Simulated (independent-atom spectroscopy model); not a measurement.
# Mg₂Cr₃GaS₈: neutron scattering length density

Material: Mg₂Cr₃GaS₈, density 3.272 g/cm³ (from a DFT-relaxed cell). Calculated from tabulated bound coherent scattering lengths (real part) and cross sections, with absorption scaled as 1/v; nuclear scattering only.

Wavelength 10 Å.

- Scattering length density: 1.92 × 10⁻⁶ Å⁻²
- Critical q: 0.00982 Å⁻¹
- Absorption coefficient: 0.336 cm⁻¹
- Incoherent coefficient: 0.0218 cm⁻¹
- N × coherent cross section (no crystal structure): 0.100 cm⁻¹
- 1/e length, absorption and incoherent: 28.0 mm
- X-ray scattering length density at Cu Kα (rₑNΣf₁, Henke): 26.8 × 10⁻⁶ Å⁻²
